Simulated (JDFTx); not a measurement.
An input for JDFTx (a modified build) (Li(110), linear PCM (GLSSA13), water, 1 M KF; bohr, hartree) and the course of its log:

```
lattice \
  5.7908018465 0.0000000000 0.0000000000 \
  0.0000000000 8.1894305172 0.0000000000 \
  0.0000000000 0.0000000000 50.4556875275
coords-type Lattice
ion Li 0.5000000000 0.5000000000 -0.2008475900 0
ion Li 0.0000000000 0.0000000000 -0.1434625640 0
ion Li 0.5000000000 0.5000000000 -0.0860775390 0
ion Li 0.0000000000 0.0000000000 -0.0286925130 0
ion Li 0.5000000000 0.5000000000 0.0286925130 0
ion Li 0.0000000000 0.0000000000 0.0860775390 0
ion Li 0.5000000000 0.5000000000 0.1434625640 0
ion Li 0.0000000000 0.0000000000 0.2008475900 0
ion-species pseudo/li_pbe_v1.4.upf
elec-cutoff 20 100
elec-ex-corr gga-PBE
coulomb-interaction Slab 001
coulomb-truncation-embed 0 0 0
kpoint-folding 8 6 1
elec-smearing Fermi 0.01
elec-n-bands 24
electronic-scf nIterations 100 energyDiffThreshold 1e-08
fluid LinearPCM
pcm-variant GLSSA13
fluid-solvent H2O
fluid-cation K+ 1
fluid-anion F- 1
fluid-minimize nIterations 400 knormThreshold 1e-11
wavefunction read vac.wfns
elec-initial-eigenvals vac.eigenvals
dump-name f0.$VAR
dump End State Ecomponents EigStats BandEigs Forces ElecDensity IonicPositions Fillings Kpoints Dtot FluidDebug BoundCharge FluidDensity
```

```
[one cycle in 5 is shown, and the last three; fluid-solver lines are left out]
	FillingsUpdate:  mu: -0.090138336  nElectrons: 24.000000
SCF: Cycle:  0   F: -57.889639265274837   dF: -9.243e-03   |Residual|: 1.150e-02   |deigs|: 3.095e-03
	FillingsUpdate:  mu: -0.057854455  nElectrons: 24.000000
SCF: Cycle:  5   F: -57.905871846604626   dF: +4.025e-03   |Residual|: 8.849e-03   |deigs|: 1.119e-02
	FillingsUpdate:  mu: +0.013230334  nElectrons: 24.000000
SCF: Cycle: 10   F: -56.542890728734058   dF: -4.266e-03   |Residual|: 7.783e-02   |deigs|: 4.092e-04
	FillingsUpdate:  mu: -0.043294261  nElectrons: 24.000000
SCF: Cycle: 15   F: -57.912022886525619   dF: -5.125e-03   |Residual|: 7.066e-03   |deigs|: 1.290e-02
	FillingsUpdate:  mu: -0.060546789  nElectrons: 24.000000
SCF: Cycle: 20   F: -57.903449835650619   dF: +3.151e-04   |Residual|: 7.006e-03   |deigs|: 3.769e-04
	FillingsUpdate:  mu: -0.029541317  nElectrons: 24.000000
SCF: Cycle: 25   F: -57.895282588085834   dF: +1.713e-03   |Residual|: 1.473e-02   |deigs|: 1.409e-03
	FillingsUpdate:  mu: -0.036193779  nElectrons: 24.000000
SCF: Cycle: 30   F: -57.902639278374465   dF: -5.896e-03   |Residual|: 1.326e-02   |deigs|: 2.818e-03
	FillingsUpdate:  mu: -0.039403089  nElectrons: 24.000000
SCF: Cycle: 35   F: -57.908875052646167   dF: -1.613e-03   |Residual|: 9.722e-03   |deigs|: 1.117e-03
	FillingsUpdate:  mu: -0.035747290  nElectrons: 24.000000
SCF: Cycle: 40   F: -57.899850500120209   dF: -1.364e-02   |Residual|: 1.336e-02   |deigs|: 9.725e-03
	FillingsUpdate:  mu: -0.021538745  nElectrons: 24.000000
SCF: Cycle: 45   F: -57.869956652965236   dF: -2.030e-02   |Residual|: 1.957e-02   |deigs|: 3.698e-03
	FillingsUpdate:  mu: -0.016899819  nElectrons: 24.000000
SCF: Cycle: 50   F: -57.824202133451870   dF: +9.005e-03   |Residual|: 2.794e-02   |deigs|: 1.092e-03
	FillingsUpdate:  mu: -0.016290740  nElectrons: 24.000000
SCF: Cycle: 55   F: -57.837202853666085   dF: +2.652e-02   |Residual|: 2.426e-02   |deigs|: 3.200e-03
	FillingsUpdate:  mu: -0.009838010  nElectrons: 24.000000
SCF: Cycle: 60   F: -57.815359392007615   dF: -4.017e-02   |Residual|: 2.524e-02   |deigs|: 2.133e-02
	FillingsUpdate:  mu: -0.024914912  nElectrons: 24.000000
SCF: Cycle: 65   F: -57.599219597706146   dF: +1.140e-01   |Residual|: 4.658e-02   |deigs|: 3.779e-03
	FillingsUpdate:  mu: -0.014882973  nElectrons: 24.000000
SCF: Cycle: 70   F: -57.352380440902188   dF: -1.053e-01   |Residual|: 5.915e-02   |deigs|: 1.593e-02
	FillingsUpdate:  mu: -0.027132369  nElectrons: 24.000000
SCF: Cycle: 75   F: -57.779720492589526   dF: -2.415e-02   |Residual|: 3.440e-02   |deigs|: 2.981e-03
	FillingsUpdate:  mu: +0.047167028  nElectrons: 24.000000
SCF: Cycle: 80   F: -56.024072803936861   dF: +1.642e+00   |Residual|: 9.454e-02   |deigs|: 5.211e-02
	FillingsUpdate:  mu: -0.001673373  nElectrons: 24.000000
SCF: Cycle: 85   F: -57.431886322262933   dF: +1.178e-02   |Residual|: 5.616e-02   |deigs|: 1.402e-02
	FillingsUpdate:  mu: -0.011323077  nElectrons: 24.000000
SCF: Cycle: 90   F: -57.614867490807626   dF: -6.923e-02   |Residual|: 4.563e-02   |deigs|: 1.398e-02
	FillingsUpdate:  mu: +0.004843490  nElectrons: 24.000000
SCF: Cycle: 95   F: -57.592961941547657   dF: +2.537e-01   |Residual|: 4.848e-02   |deigs|: 4.049e-02
	FillingsUpdate:  mu: -0.001658754  nElectrons: 24.000000
SCF: Cycle: 97   F: -57.675807782663448   dF: -1.901e-01   |Residual|: 4.408e-02   |deigs|: 1.872e-02
	FillingsUpdate:  mu: -0.030974669  nElectrons: 24.000000
SCF: Cycle: 98   F: -57.724837201848892   dF: -4.903e-02   |Residual|: 4.271e-02   |deigs|: 2.875e-02
	FillingsUpdate:  mu: -0.031638174  nElectrons: 24.000000
SCF: Cycle: 99   F: -57.839512421399611   dF: -1.147e-01   |Residual|: 3.244e-02   |deigs|: 4.756e-03
SCF: None of the convergence criteria satisfied after 100 iterations.
IonicMinimize: Iter:   0  F: -57.839512421399611  |grad|_K:  0.000e+00
IonicMinimize: Converged (|grad|_K<1.000000e-04).
```

This run gave no converged result. The electronic loop ended without meeting its threshold, so the last energy, levels and forces aren't results.
